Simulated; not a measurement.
The relaxed structure here is a generated cell of Nb: the first start was made by placing the elements on the sites of a structure type, and the end was not matched to a known phase here, so it may be hypothetical. Known forms of Nb include space group No. 229.

One stationary structure of Nb. These are r2SCAN (plane waves to 500 eV, PAW, scalar-relativistic) values and carry that method's errors.

```
CELL_PARAMETERS angstrom
      1.32039    -2.80077     0.00000
      1.32039     2.80077     0.00000
      0.00000     0.00000     4.99738
ATOMIC_POSITIONS crystal
  Nb 0.86616 0.13384 0.25000
  Nb 0.13384 0.86616 0.75000
```

### Question
Find the space group and the Wyckoff positions (tolerance 0.01 Å).

### Answer
Space group Cmcm (No. 63); a = 2.641 Å, b = 5.602 Å, c = 4.997 Å, α = 90.00°, β = 90.00°, γ = 90.00°

```
atom  site  symmetry       x       y       z
----  ----  --------  ------  ------  ------
Nb      4c       m2m  0.0000  0.1338  0.7500
```

This is the AFLOW prototype A_oC4_63_c (A20).

### Question
Give the shortest distances between elements (the closest pairs, up to four, under 3.6 Å).

### Answer
Nb–Nb 2.64 Å.

| Quantity | Value |
|---|---|
| Volume per atom | 18.48 Å³ |
| Band gap | no gap (metallic) |
| Density of states at the Fermi level | about 1.1 states/eV/atom (0.05 eV Fermi–Dirac broadening, 19×19×9 k-mesh) |

No spin polarisation in the result.

The run could not lose the symmetry of its start: the end is stationary, and may be a saddle point rather than a minimum.
